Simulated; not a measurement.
WC (rock salt, Fm-3m) at seven volumes, plane-wave PAW PBE, scaled uniformly. One row is withheld.

| V (Å³/atom) | P (GPa) |
|---|---|
| 9.558 | 42.24 |
| 9.873 | 25.85 |
| 10.188 | ? |
| 10.503 | 0.00 |
| 10.818 | -10.14 |
| 11.133 | -18.79 |
| 11.448 | -26.14 |

**Question.** Fit the shown pressures and predict the withheld one.

**Answer.** P = (3/2)B₀(x^(7/2) − x^(5/2))[1 + (3/4)(B′ − 4)(x − 1)] with x = (V₀/V)^(2/3). Least squares on the six rows gives V₀ = 10.503 Å³/atom, B₀ = 365 GPa, B′ = 4.32. At V = 10.188, x = 1.0205 and P = 11.87 GPa. The run itself gave 11.89 GPa.

The cell is a constructed one: a structure type filled with these elements; the Crystallography Open Database copy checked does not list it. It is not the phase usual at ambient conditions (space group No. 187). Symmetry was held in the PBE relaxation; its stability against distortions is not shown here. The run is not spin-polarised. Its formation energy is positive at this level, so the cell may be metastable or incomplete. Spin–orbit coupling is left out wherever it is not named.

Potentials: the later of the program's two PAW sets.
